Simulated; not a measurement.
W₂CCl₂:
```yaml
crystal:
  lattice:
    - [3.36682, 0.00000, 0.00000]
    - [-1.68341, 2.91575, 0.00000]
    - [0.00000, 0.00000, 37.00000]
  atoms:
    - { symbol: Cl, position: [0.33333, 0.66667, 0.42712] }
    - { symbol: W, position: [0.66667, 0.33333, 0.47546] }
    - { symbol: C, position: [0.00000, 0.00000, 0.50000] }
    - { symbol: W, position: [0.33333, 0.66667, 0.52454] }
    - { symbol: Cl, position: [0.66667, 0.33333, 0.57288] }
```
The layer is periodic in x and y and isolated along z.

In-plane strain on the r²SCAN+D4-relaxed layer, atoms relaxed; plane-wave PAW r²SCAN+D4. Strained cells keep their symmetry and size, so buckling under compression is not allowed; words on stability below refer to the unstrained layer.

| strain x / y (%) | ΔE (meV/atom) | tension xx (N/m) | tension yy (N/m) | thickness (Å) |
|---|---|---|---|---|
| -4 / -4 | 58.6 | -10.21 | -10.21 | 5.62 |
| -2 / -2 | 16.5 | -6.99 | -6.99 | 5.47 |
| -1 / 0 | [?] | [?] | [?] | [?] |
| 0 / 0 | 0.0 | 0.00 | 0.00 | 5.39 |
| 1 / 0 | 1.1 | 1.86 | 1.26 | 5.38 |
| 2 / 2 | 15.1 | 5.93 | 5.93 | 5.33 |
| 4 / 4 | [?] | [?] | [?] | [?] |

Q: What belongs in the gaps?

A: 
- -1 / 0, ΔE (meV/atom): 1.2
- -1 / 0, tension xx (N/m): -1.97
- -1 / 0, tension yy (N/m): -1.36
- -1 / 0, thickness (Å): 5.41
- 4 / 4, ΔE (meV/atom): 57.0
- 4 / 4, tension xx (N/m): 10.10
- 4 / 4, tension yy (N/m): 10.10
- 4 / 4, thickness (Å): 5.27

Space group P-3m1 (M2XT2 MXene (fcc sites)-type). The layer was typed in or built on a layer type; whether it exists free-standing was not checked. The r²SCAN+D4 relaxation kept the symmetry of its start; whether a distortion lowers the energy is not shown. The run is not spin-polarised. Scalar-relativistic: spin–orbit coupling is off unless named, which matters more the heavier the elements.

Potentials: the later of the program's two PAW sets.
